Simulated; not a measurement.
Rayleigh speed from elastic constants

A short materials screen. A thin piezoelectric film on a fast substrate raises the frequency that a given finger pitch reaches and keeps the wave at the surface.

diamond serves as the reference. Isotropic (polycrystal) averages. Wavelength 1.2 μm (twice a pitch of 0.6 μm); target 3.5 GHz. All rows have a gap at this level.

**Data**

Methods, by column: v_l, v_t: r²SCAN, elastic tensor, Hill average; density: r²SCAN, relaxed cell.

Working rules: ν = (v_l² − 2v_t²)/(2(v_l² − v_t²)); v_R ≈ v_t (0.87 + 1.12ν)/(1 + ν); f = v_R/wavelength; pitch = v_R/2f.

| crystal | v_l (km/s) | v_t (km/s) | density (g/cm³) | Poisson ratio | Rayleigh speed (km/s) | frequency (GHz) | pitch for the target (nm) |
|---|---|---|---|---|---|---|---|
| 4H-SiC | 12.43 | 7.92 | 3.22 | 0.158 | 7.161 | 5.97 | 1020 |
| polar orthorhombic HfO2 (Pca2₁) | 6.03 | 3.37 | 10.47 | 0.273 | 3.113 | 2.59 | 445 |
| diamond, reference | 18.29 | 12.46 | 3.54 | 0.067 | 11.036 | 9.20 | 1580 |
| LiTaO3 (R3c) | 5.88 | 3.53 | 7.45 | 0.218 | 3.229 | 2.69 | 461 |

Runs started from generated or typed cells of the structure named: 4H-SiC; diamond. Of the phases: diamond is metastable against graphite at zero pressure. Over 15 meV/atom above the lowest phase of their formula at hand: polar orthorhombic HfO2 (21 meV/atom, r²SCAN). Spin–orbit coupling is left out unless named.

**Worked example**

For LiTaO3, step by step:

- ν = (5.88² − 2 × 3.53²)/(2 × (5.88² − 3.53²)) = 0.218
- v_R = 3.53 × (0.87 + 1.12 × 0.218)/(1 + 0.218) = 3.229 km/s
- f = 3.229/1.2 = 2.69 GHz
- pitch for the target: 500 × 3.229/3.5 = 461 nm

**Result**

By Rayleigh speed (highest first): diamond (11.036 ± 0.41), 4H-SiC (7.161 ± 0.27), LiTaO3 (3.229 ± 0.13) ≈ polar orthorhombic HfO2 (3.113 ± 0.13). The ± follows from allowances picked for this note (v_l 3 %, v_t 3 %, 3 % for the model), carried to first order and added in quadrature; ≈ joins neighbours closer than their two ± added in quadrature. 0 of the 3 others clearly beat the reference on this figure.

**Caveats**

Single-crystal speeds depend on cut and direction, and the film changes the speed. Where several phases of a formula are at hand, those over 0.1 eV/atom above the lowest were not drawn (by r²SCAN where it compared them, else by the largest value; a layered or molecular lowest phase counts only with a dispersion term); other phases could lie lower still. The rows are a sample of crystals with v_t over 3 km/s, picked without regard to agreement with measurement. Limits of the draw: gap over 0.3 eV, v_l over 1.45 v_t, v_t over 3 km/s; for moduli and speeds, an anisotropy index under 2.5, no layered crystals; no unfamiliar magnets, and cubic perovskites only if shown or known to be stable. As a rule kept out of such tables: 4f compounds, open-shell compounds run without a Hubbard term, cells found unstable in the tests at hand, cells close to a higher symmetry, and runs set to a pressure or over 12 % in volume from the crystal's fullest run.
